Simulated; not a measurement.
**Polymorphs and borrowed structures of Li2SiS3**

Li2SiS3 was placed in 9 structures, taken from a database of computed structures, borrowed from other compounds or built from prototypes, and relaxed with PBEsol and then r2SCAN+rVV10 in a PAW code, symmetry kept. Energies are static, from a final single point; gaps are the least over its mesh and special points. Computed values for non-magnetic cells; some structures come from databases, others from prototypes and may be hypothetical.

```tsv
start	ends in	volume (Å³/atom)	energy, r2SCAN+rVV10 (meV/atom)	gap, r2SCAN+rVV10 (eV)	shaken (PBEsol)
Y2Cu3Si type (No. 25)	Pm	18.15	649	metal	falls 135 meV
Li2CeO3 type (No. 65)	Cmmm	16.27	239	metal	falls 81 meV
Cu2GeS3 type (No. 44)	Imm2	18.98	28	1.96	returns (6 atoms)
K2NaCl3 type (No. 164)	P-3m1	16.20	301	metal	returns (6 atoms)
Sr2PdO3 type (No. 71)	Immm	18.84	567	0.01	falls 476 meV
Ca2CuO3 type (No. 71)	Immm	18.84	567	0.01	falls 476 meV
Hf2CuSb3 type (No. 115)	P-4m2	15.76	864	metal	falls 284 meV
Sn2GeTe3 type (No. 164)	P-3m1	16.20	301	metal	returns (6 atoms)
database cell Cmc2_1 (12 atoms)	Cmc2_1	19.29	0	3.44	not tested
```
Energies count from the lowest cell; the last column tells what a randomly displaced small cell does when relaxed without symmetry, which tests only the distortions that fit it.

Of the symmetric cells the lowest is the one started from database cell Cmc2_1 (12 atoms), which ends in Cmc2_1 (No. 36), 28 meV an atom below the next (Cu2GeS3 type (No. 44)). Other structures, not tried here, could lie lower.

The start from K2NaCl3 type (No. 164) relaxes into the same structure as Sn2GeTe3 type (No. 164). The start from Sr2PdO3 type (No. 71) relaxes into the same structure as Ca2CuO3 type (No. 71). The falls are PBEsol's, in meV an atom on the shaken cell's own mesh; a cell that falls isn't a minimum, and its place in the table may change once it distorts.

The cells in order of energy (the first three):
- database cell Cmc2_1 (12 atoms): Cmc2_1, 19.29 Å³ an atom. Li is surrounded by 4 S at 2.41–2.50 Å; Si is surrounded by 4 S at 2.07–2.22 Å; S is surrounded by 1 Si at 2.07 Å and 3 Li at 2.41–2.42 Å; S is surrounded by 2 Si at 2.19–2.22 Å and 2 Li at 2.50 Å.
- Cu2GeS3 type (No. 44): Imm2, 18.98 Å³ an atom. Around Li lie 4 S at 2.36–2.49 Å; around Si lie 4 S at 2.07–2.25 Å; around S lie 1 Si at 2.07 Å and 3 Li at 2.36–2.40 Å; around S lie 2 Si at 2.25 Å and 2 Li at 2.49 Å.
- Li2CeO3 type (No. 65): Cmmm, 16.27 Å³ an atom. Li has 5 S at 2.38–2.58 Å; Si has 6 S at 2.29–2.50 Å; S has 2 Si at 2.29 Å and 3 Li at 2.50–2.58 Å; S has 4 Li at 2.38 Å and 2 Si at 2.50 Å.

The lowest symmetric cell:
```
Li Si S
1.0
     5.78469   -3.36194    0.00000
     5.78469    3.36194    0.00000
     0.00000    0.00000    5.95079
Li Si S
4 2 6
Direct
  0.18068 0.48863 0.00857
  0.81932 0.51137 0.50857
  0.48863 0.18068 0.50857
  0.51137 0.81932 0.00857
  0.83589 0.16411 0.99798
  0.16411 0.83589 0.49798
  0.15481 0.54096 0.40953
  0.84519 0.45904 0.90953
  0.54096 0.15481 0.90953
  0.45904 0.84519 0.40953
  0.85891 0.14109 0.37063
  0.14109 0.85891 0.87063
```

Wall-clock times with 6 to 12 atoms in the input: r2SCAN+rVV10 single point (9 runs), 5.5 to 58 s each; PBEsol relaxation (17 runs), 3.8 s to 5.4 min each; r2SCAN+rVV10 relaxation (9 runs), 20 s to 3.9 min each. They ran on 2 to 4 threads of various AMD EPYC, Arm Neoverse and Intel Xeon processors. Launch command of the longest: `dft run input.yaml --threads 2 --pin off --max-ram 2211MiB --backend cpu --events-out ev --progress --plain --runs-dir out`. This isn't a like-for-like benchmark. The hosts were shared, and the program was a development build.
